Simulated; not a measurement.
Bi:
```yaml
crystal:
  lattice:
    - [2.26748, 1.30913, 4.12392]
    - [-2.26748, 1.30913, 4.12392]
    - [0.00000, -2.61826, 4.12392]
  atoms:
    - { symbol: Bi, position: [0.23164, 0.23164, 0.23164] }
    - { symbol: Bi, position: [0.76836, 0.76836, 0.76836] }
```

Relaxed with r²SCAN. Special points in fractions of this cell's reciprocal vectors: Γ (0.000, 0.000, 0.000); T (0.500, 0.500, 0.500); H2 (0.766, 0.234, 0.500); H0 (0.500, -0.234, 0.234); L (0.500, 0.000, 0.000); S0 (0.367, -0.367, 0.000); S2 (0.633, 0.000, 0.367); F (0.500, 0.000, 0.500).

Task: List the band energies nearest the Fermi level at these points for plane-wave PAW r²SCAN.

Result: In eV from the Fermi level; about four levels below and three above (degenerate sets whole), none deeper than 8.9 eV; points with the same levels are listed once.

```json
[
 {"k": "Γ", "below": "-7.84 -1.78 -1.26 -1.26", "above": "2.29 2.87 2.87"},
 {"k": "T", "below": "-0.80 -0.72 -0.72", "above": "0.93 0.93 0.95"},
 {"k": "H2", "below": "-4.16 -4.00 -0.78", "above": "0.96 5.03 5.06"},
 {"k": "L", "below": "-1.82 -1.49 -0.41 -0.12", "above": "0.62 1.29 7.53"},
 {"k": "S0", "below": "-4.40 -2.59 -2.59", "above": "2.78 3.03 5.23"},
 {"k": "F", "below": "-4.69 -3.15 -2.91", "above": "2.48 4.82 5.66"}
]
```

Space group R-3m (A7 (α-As type)). The r²SCAN relaxation kept the symmetry of its start. The Fermi level of a semimetal is unsure by some 0.05 eV on such meshes. Scalar-relativistic: spin–orbit coupling is off unless named, which matters more the heavier the elements.

Potentials: the earlier of the program's two PAW sets. The files were generated under PBE; for other functionals the program regenerates the frozen cores, and for LDA and PBEsol the local potential too.
